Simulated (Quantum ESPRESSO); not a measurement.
**Quadrupole interaction in Cs(BH)$_{6}$ (changed cell)**

```yaml
crystal:
  lattice:
    - [0.00000, 5.71168, 5.54369]
    - [5.54369, 0.00000, 5.54369]
    - [5.54369, 5.71168, 0.00000]
  atoms:
    - { symbol: Cs, position: [0.25000, 0.25000, 0.25000] }
    - { symbol: Cs, position: [0.75000, 0.75000, 0.75000] }
    - { symbol: B, position: [0.20580, 0.79420, 0.04588] }
    - { symbol: B, position: [0.79420, 0.20580, 0.95412] }
    - { symbol: B, position: [0.95412, 0.04588, 0.79420] }
    - { symbol: B, position: [0.04588, 0.95412, 0.20580] }
    - { symbol: B, position: [0.05221, 0.20738, 0.79262] }
    - { symbol: B, position: [0.94779, 0.79262, 0.20738] }
    - { symbol: B, position: [0.79262, 0.94779, 0.05221] }
    - { symbol: B, position: [0.20738, 0.05221, 0.94779] }
    - { symbol: B, position: [0.79008, 0.04986, 0.20992] }
    - { symbol: B, position: [0.20992, 0.95014, 0.79008] }
    - { symbol: B, position: [0.04986, 0.79008, 0.95014] }
    - { symbol: B, position: [0.95014, 0.20992, 0.04986] }
    - { symbol: H, position: [0.08014, 0.91986, 0.35197] }
    - { symbol: H, position: [0.91986, 0.08014, 0.64803] }
    - { symbol: H, position: [0.64803, 0.35197, 0.91986] }
    - { symbol: H, position: [0.35197, 0.64803, 0.08014] }
    - { symbol: H, position: [0.35476, 0.09050, 0.90950] }
    - { symbol: H, position: [0.64524, 0.90950, 0.09050] }
    - { symbol: H, position: [0.90950, 0.64524, 0.35476] }
    - { symbol: H, position: [0.09050, 0.35476, 0.64524] }
    - { symbol: H, position: [0.91361, 0.35891, 0.08639] }
    - { symbol: H, position: [0.08639, 0.64109, 0.91361] }
    - { symbol: H, position: [0.35891, 0.91361, 0.64109] }
    - { symbol: H, position: [0.64109, 0.08639, 0.35891] }
```
The cell was made here from a computed Materials Project entry: strained by +2 % along the cube axis and by -1 % across it, atoms relaxed (PBE without dispersion, pw.x of a modified build of Quantum ESPRESSO, symmetry kept). The parent is Cs(BH)6 in Fm-3; whether this form has been observed was not checked. Stability against distortions was not tested.

Convention: |Vzz| is the largest principal value, η_Q = (Vxx − Vyy)/Vzz, |C_Q| = |eQVzz/h|. Cores are frozen. Against all-electron runs on small test molecules, this scheme's |Vzz| missed by +19 % on B, −3 to +1 % on H. Static lattice: thermal averaging is not included.

Quadrupole moments taken as inputs (sizes, barn, from the tables of PySCF and pymatgen): ¹³³Cs 0.00343, ¹¹B 0.0406, ²H 0.00286.

### Question
What do the calculations give at each independent site (field gradients by a PBE PAW density (pw.x of Quantum ESPRESSO, JTH datasets) with the all-electron reconstruction of Petrilli and co-workers, 30 Ha, k-mesh 4×4×4 through Γ)?

### Answer
| site | site symmetry | Vzz (a.u.) | η_Q | ∣C_Q∣ (MHz) |
|---|---|---|---|---|
| Cs (atoms 1, 2) | 222 | under 0.02 | – | under 0.016 (¹³³Cs) |
| B1 (atoms 3, 4, 5, 6) | m | -0.091 | 0.04 | 0.87 (¹¹B) |
| B2 (atoms 7, 8, 9, 10) | m | -0.092 | 0.04 | 0.87 (¹¹B) |
| B3 (atoms 11, 12, 13, 14) | m | -0.096 | 0.03 | 0.91 (¹¹B) |
| H1 (atoms 15, 16, 17, 18) | m | 0.196 | 0.05 | 0.13 (²H) |
| H2 (atoms 19, 20, 21, 22) | m | 0.196 | 0.04 | 0.13 (²H) |
| H3 (atoms 23, 24, 25, 26) | m | 0.196 | 0.05 | 0.13 (²H) |
